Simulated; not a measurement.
According to r²SCAN in a plane-wave PAW code, Au₂S in the cubic phase (Pn-3m; S on 2a, Au on 4c) relaxes to a = 5.279 Å. S has 4 nearest neighbours from 2.29 Å (tetrahedral); Au has 2 nearest neighbours from 2.29 Å (linear). Against the elements it lies at -0.11 eV/atom, with no fitted shifts.

It is gapped at this level: 2.44 eV (direct). The valence maximum lies at Γ and the conduction minimum at Γ.

The first step of the workflow began from a Materials Project structure, measured or hypothetical; the Crystallography Open Database files this formula in space group No. 224, but the cells were not matched. Its standing as an ambient phase is unchecked. The cell was relaxed with r²SCAN under the symmetry of its start; its stability against distortions is not shown here. The references are the lowest solids computed at this level, not always the standard phases. Scalar-relativistic: spin–orbit coupling is off unless named, which matters more the heavier the elements.

Potentials: the earlier of the program's two PAW sets. The files were generated under PBE; for other functionals the program regenerates the frozen cores, and for LDA and PBEsol the local potential too.
